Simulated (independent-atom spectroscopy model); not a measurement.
Calculated for a thin film: kinematic factor at the mean atomic weight, Rutherford cross section in the laboratory frame with L'Ecuyer screening, area = atoms × cross section. Energy loss, isotope splitting and nuclear resonances are left out, resolution is ideal, and atoms about as light as the ion give no peak. Conditions: 2.3 MeV ⁴He ions, scattering angle 160°.

Task: Which composition gives this spectrum?

| energy (keV) | relative intensity |
| --- | --- |
| 1767 | 19.0 |
| 1857 | 53.4 |
| 2074 | 100.0 |

In this model the signal per atom, relative to the largest, is 0.190 for the peak at 1767, 0.267 for the peak at 1857, 1.00 for the peak at 2074.

A. Sm₂Co₁₆Ge
B. SmCoGe
C. SmCoGe₂
D. Sm₂CoGe₂

Result: C. Assignments: 1767 Co, 1857 Ge, 2074 Sm. Intensity over signal per atom gives Co 19.0/0.190 ≈ 100, Ge 53.4/0.267 ≈ 200, Sm 100.0/1.00 ≈ 100, in the ratio 1 : 2 : 1.
